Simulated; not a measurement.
How far is this MgNi₃Se₄ from the hull?

Theory: DFT PBE, scalar-relativistic, plane waves, PAW. Settings: cutoff 420 eV, Γ-centred meshes spaced at most about 0.3 Å⁻¹, and about 0.25 Å⁻¹ or finer for metals (2π included), Gaussian smearing. No spin polarisation.

Formation energies are uncorrected and refer to the elements' standard structures at the same level.

These are static total energies at zero pressure. No Hubbard U is applied to the 3d shell of Ni. The reference form of Se is held partly by dispersion forces, which this level lacks.

The competitors are the elements and 9 reference phases of this chemical system (from databases or known types, among them Mg5Se, MgSe, MgSe2, Ni3Se2, Ni3Se4, NiSe, NiSe2), relaxed at the same level; some compounds that the Crystallography Open Database lists aren't among them, so the margin is a lower bound.

The candidate was reached from: Mg and Ni ordered on rock salt sites.

```
Mg Ni Se
1.0
     3.62531   -5.12215    0.00000
     3.62531    5.12215    0.00000
     0.00000    0.00000    3.62076
Mg Ni Se
1 3 4
Direct
  0.00000 0.00000 0.00000
  0.00000 0.50000 0.50000
  0.50000 0.00000 0.50000
  0.50000 0.50000 0.00000
  0.73901 0.26099 0.00000
  0.72798 0.72798 0.50000
  0.27202 0.27202 0.50000
  0.26099 0.73901 0.00000
```

Question: Is it stable, and against what?

Answer: Not stable. Its formation energy is -0.311 eV/atom. The lowest competing mixture at this composition is this:

```
 phase       space group             source  share of atoms  ΔE_f (eV/atom)
  MgSe  P6_3mc (No. 186)  Materials Project          0.2500          -1.261
Ni3Se2     R32 (No. 155)                COD          0.3125          -0.263
Ni3Se4   Fd-3m (No. 227)  Materials Project          0.4375          -0.307
```

The mixture lies at -0.532 eV/atom, and the candidate lies at least 0.22 eV/atom above it. The candidate matches no cell in the subsets of the Crystallography Open Database and the Materials Project at hand. The margin is far too high for a likely synthesis.
